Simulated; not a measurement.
**Property card for LiTaS$_{2}$**

LiTaS₂:
```yaml
crystal:
  lattice:
    - [3.31249, 0.00000, 0.00000]
    - [-1.65625, 2.86870, 0.00000]
    - [0.00000, 0.00000, 12.63901]
  atoms:
    - { symbol: S, position: [0.33333, 0.66667, 0.62504] }
    - { symbol: Ta, position: [0.00000, 0.00000, 0.75000] }
    - { symbol: S, position: [0.33333, 0.66667, 0.87496] }
    - { symbol: Li, position: [0.00000, 0.00000, 0.00000] }
    - { symbol: S, position: [0.66667, 0.33333, 0.12504] }
    - { symbol: Ta, position: [0.00000, 0.00000, 0.25000] }
    - { symbol: S, position: [0.66667, 0.33333, 0.37496] }
    - { symbol: Li, position: [0.00000, 0.00000, 0.50000] }
```

Space group P6_3/mmc (No. 194); conventional cell a = 3.3125 Å, b = 3.3125 Å, c = 12.6390 Å, α = 90.00°, β = 90.00°, γ = 120.00°.

Method: DFT-PBE+D3(BJ) with PAW potentials. The cell and atoms are relaxed at this level. Other levels are named where they apply.

### Cell and energy

```yaml
volume_per_atom: 15.01 Å³
density: 6.97 g/cm³
Formation energy from the elements (no fitted shifts): -1.41 eV/atom
```

### Electronic structure

```yaml
band_gap: 0.75 eV (indirect)
valence_band_maximum: at Γ
conduction_band_minimum: on the K–Γ line, 47 % of the way from K (6 equivalent valleys)
smallest_direct_gap_on_the_standard_path: 1.66 eV
electron_effective_mass: 0.38, 0.45, 0.68 mₑ (principal values)
Electron effective mass with spin–orbit coupling: 0.40, 0.46, 0.70 mₑ (principal values)
hole_effective_mass: 0.57, 0.57, 0.61 mₑ (principal values)
Hole effective mass with spin–orbit coupling: 0.57, 0.57, 0.62 mₑ (principal values)
Gap with spin–orbit coupling: 0.72 eV
```

### Mechanics

```yaml
Bulk modulus (Birch–Murnaghan fit): 96.0 GPa
Pressure derivative B′: 4.6
Elastic constants (relaxed ions, GPa): C11 = 224, C12 = 55.0, C13 = 46.4, C33 = 153, C44 = 64.2
mechanical_stability: stable (all eigenvalues of C positive)
hill_bulk_and_shear_moduli: 97.9 and 72.0 GPa
Young's modulus: 173 GPa
Poisson's ratio: 0.20
debye_temperature_from_the_elastic_constants: 428 K
```

### Dielectric response

```yaml
Electronic dielectric constant ε∞ (DFPT): 13.8 (xx = yy), 7.16 (zz)
Static dielectric constant ε0 (ions relaxed, cell fixed): 15.4 (xx = yy), 11.2 (zz)
Born charges (a third of the trace): S -0.71, Ta +0.03, Li +1.39 e
```

### Phonons

```yaml
Highest zone-centre frequency (without LO–TO term): 486 cm⁻¹
zone_centre_stability: no imaginary mode at Γ
```

### Charges

```yaml
bader_charges: S -1.19, Ta +1.51, Li +0.87 e
```

A made-up cell: these elements were put on the sites of a structure type; the Crystallography Open Database copy checked does not list it. Whether it is the stable phase at ambient conditions was not checked. Symmetry was held in the PBE+D3(BJ) relaxation. No spin polarisation was allowed. The references are the lowest solids computed at this level, not always the standard phases. Scalar-relativistic: spin–orbit coupling is off unless named, which matters more the heavier the elements.

Potentials: the later of the program's two PAW sets.
